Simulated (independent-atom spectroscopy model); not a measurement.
SrEuZrTiO₆: photoelectron survey

Material: SrEuZrTiO₆, density 5.776 g/cm³ (from a DFT-relaxed cell). Simulated without chemical shifts from Dirac-Slater cross sections, dipole angular factors and TPP-2M paths; analyser transmission is flat. The TPP-2M gap parameter is set to 0, which shortens the paths if the solid is an insulator. Listed are full shells bound by more than 14 eV, with kinetic energy above 150 eV and area above 1 % of the strongest (a doublet is listed only if both partners pass the cuts on binding and kinetic energy, and then whole if its stronger partner passes 1 %); Auger lines and the 2s levels of N, O and F are left out, and shallow levels are bands in real solids.

Input settings:

```yaml
task: "xps"
elements: ["Sr", "Eu", "Zr", "Ti", "O"]
counts: [1, 1, 1, 1, 6]
density: 5.776   # g/cm^3
photon_energy: 1486.7   # eV
source_analyser_angle: 90   # deg
valence_electrons: 54
tpp_gap_parameter: 0.0   # eV
```

Conditions: photon energy 1486.7 eV, 90° between source and analyser.

```tsv
binding energy (eV)	assignment	relative intensity
20.1	Sr 4p3/2	3.8
21.6	Sr 4p1/2	2.0
22.0	Eu 5p	5.8
27.1	Zr 4p3/2	5.1
28.5	Zr 4p1/2	2.6
32.0	Eu 5s	2.1
32.6	Ti 3p	5.7
38.9	Sr 4s	2.3
50.6	Zr 4s	2.9
58.7	Ti 3s	3.7
127.7	Eu 4d5/2	37.9
133.0	Eu 4d3/2	26.3
134.2	Sr 3d5/2	19.0
136.0	Sr 3d3/2	13.1
178.8	Zr 3d5/2	25.7
181.1	Zr 3d3/2	17.8
257.0	Eu 4p3/2	24.4
270.0	Sr 3p3/2	28.3
280.3	Sr 3p1/2	14.4
284.0	Eu 4p1/2	11.2
329.8	Zr 3p3/2	32.0
343.5	Zr 3p1/2	16.2
358.7	Sr 3s	12.3
360.0	Eu 4s	9.5
430.3	Zr 3s	13.2
453.8	Ti 2p3/2	27.9
460.2	Ti 2p1/2	14.3
532.0	O 1s	100.0
560.9	Ti 2s	18.3
1127.5	Eu 3d5/2	98.4
1158.6	Eu 3d3/2	63.2
```

**Question.** How do the shares of the listed intensity compare with the atomic fractions?

**Answer.** Eu: 42.3 % of the intensity, 10.0 % of the atoms; Zr: 17.5 % of the intensity, 10.0 % of the atoms; O: 15.2 % of the intensity, 60.0 % of the atoms; Sr: 14.4 % of the intensity, 10.0 % of the atoms; Ti: 10.6 % of the intensity, 10.0 % of the atoms. Subshell cross sections and mean free paths differ from peak to peak.
